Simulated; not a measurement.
Al2ZnSe4 in space group I-4 (No. 82; Al on 2d, Al on 2b, Zn on 2a, Se on 8g), PBEsol (plane waves, PAW). The conduction-band minimum lies at Γ, with 1 equivalent valley. Second derivatives d²E/dk² of the lowest band at one valley (eV·Å²), along Cartesian directions:

```tsv
direction	d²E/dk²
[100]	48.93
[010]	48.93
[001]	26.94
[110]	48.87
[101]	37.91
[011]	37.91
```

Find the principal effective masses, the density-of-states mass and the conductivity mass.

Off-diagonal terms follow from H_xy = H[110] − (H_xx + H_yy)/2, and m*/mₑ = 7.620 eV·Å² over each eigenvalue: 0.16, 0.16, 0.28. One valley's DOS mass (m₁m₂m₃)^(1/3) = 0.19, conductivity mass 3/(Σ 1/mᵢ) = 0.18 mₑ.

What effective density of states Nc follows at 300 K for parabolic valleys?

Nc = 2.509e19 × 1 × (0.19)^(3/2) ≈ 2.1e18 cm⁻³.

The first step of the workflow began from a Materials Project structure, measured or hypothetical; the Crystallography Open Database files this formula in space group No. 82, but the cells were not matched. Its standing as an ambient phase is unchecked. The PBEsol relaxation kept the symmetry of its start; its stability against distortions is not shown here. Scalar-relativistic: spin–orbit coupling is off unless named, which matters more the heavier the elements.

Potentials: the later of the program's two PAW sets.

Edges and masses are those of Kohn–Sham bands, whose gap is no quasiparticle gap.
